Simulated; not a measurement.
ZrH$_{2}$:
```
ZrH2
1.0
   -1.76087     1.76087     2.21491
    1.76087    -1.76087     2.21491
    1.76087     1.76087    -2.21491
Zr H
1 2
Cartesian
  0.00000   0.00000   0.00000
  0.00000   1.76087   1.10746
  1.76087   0.00000   1.10746
```

Relaxed with r²SCAN. Special points in fractions of this cell's reciprocal vectors: Γ (0.000, 0.000, 0.000); X (0.000, 0.000, 0.500); P (0.250, 0.250, 0.250); N (0.000, 0.500, 0.000); M (0.500, 0.500, -0.500); S (0.408, 0.592, -0.408); S0 (-0.408, 0.408, 0.408); R (-0.316, 0.316, 0.500); G (0.500, 0.500, -0.316).

### Question
List the band energies nearest the Fermi level at these points for plane-wave PAW r²SCAN.

### Answer
In eV from the Fermi level; about four levels below and three above (degenerate sets whole), none deeper than 8.9 eV; points with the same levels are listed once.

```tsv
k	below	above
Γ	-1.69 -0.52 -0.52	0.38 1.60 2.85
X	-6.72 -5.57 -3.68	3.49 3.74 4.48
P	-6.20 -6.20 -2.30	1.81 3.51 5.68 5.68
N	-8.02 -5.04 -0.82	0.54 3.40 4.10
M	-7.68 -4.28 -3.53	3.87 4.01 4.01
S	-7.43 -4.68 -3.08	2.51 3.52 4.76
R	-7.12 -5.10 -2.77	1.38 4.15 4.87
```

Space group I4/mmm. The first step of the workflow began from a Materials Project structure, measured or hypothetical; the Crystallography Open Database files this formula in space group No. 139, but the cells were not matched. Its standing as an ambient phase is unchecked. The cell was relaxed with r²SCAN under the symmetry of its start; its stability against distortions is not shown here. No spin polarisation was allowed. Spin–orbit coupling is left out wherever it is not named.

Potentials: the later of the program's two PAW sets.
